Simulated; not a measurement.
SnS: computed property card

SnS:
```
CELL_PARAMETERS angstrom
      2.05903    -5.91815     0.00000
      2.05903     5.91815     0.00000
      0.00000     0.00000     4.11783
ATOMIC_POSITIONS crystal
  Sn 0.87153 0.12847 0.75000
  Sn 0.12847 0.87153 0.25000
  S  0.65184 0.34816 0.75000
  S  0.34816 0.65184 0.25000
```

Space group Cmcm (No. 63); conventional cell a = 4.118 Å, b = 11.836 Å, c = 4.118 Å, α = 90.00°, β = 90.00°, γ = 90.00°.

Method: the unnamed program at the PBE level (PAW). Geometry: relaxed at this level of theory. Other levels are named where they apply.

Cell and energy:

| Property | Result |
|---|---|
| Volume per atom | 25.09 Å³ |
| Density | 4.99 g/cm³ |
| Formation energy from the elements (no fitted shifts) | -0.44 eV/atom |

Electronic structure:

| Quantity | Result |
|---|---|
| Band gap | 0.37 eV (indirect) |
| Valence-band maximum | on the Y–C0 line, 95 % of the way from Y (k = 0.292, 0.292, 0.000 in fractions of the reciprocal vectors) |
| Conduction-band minimum | at Y (k = 0.500, 0.500, 0.000 in fractions of the reciprocal vectors) |
| Smallest direct gap on the standard path | 0.76 eV |
| Electron effective mass | 0.093, 0.75, 1.1 mₑ (principal values) |
| Hole effective mass | 0.069, 0.16, 0.60 mₑ (principal values) |

Mechanics:

| Item | Value |
|---|---|
| Bulk modulus (Birch–Murnaghan fit) | 22.1 GPa |
| Pressure derivative B′ | 12.7 |

The workflow started from a Materials Project entry (that database holds measured and hypothetical structures alike); the Crystallography Open Database files this formula in space group No. 63, but the cells were not matched. It is not the phase usual at ambient conditions (space group No. 62). Symmetry was held in the PBE relaxation; its stability against distortions is not shown here. A crystal of weakly bound layers computed without a dispersion correction: the cell and the soft elastic constants depend strongly on that. The references are the lowest solids computed at this level, not always the standard phases. Scalar-relativistic: spin–orbit coupling is off unless named, which matters more the heavier the elements.

Potentials: the later of the program's two PAW sets.
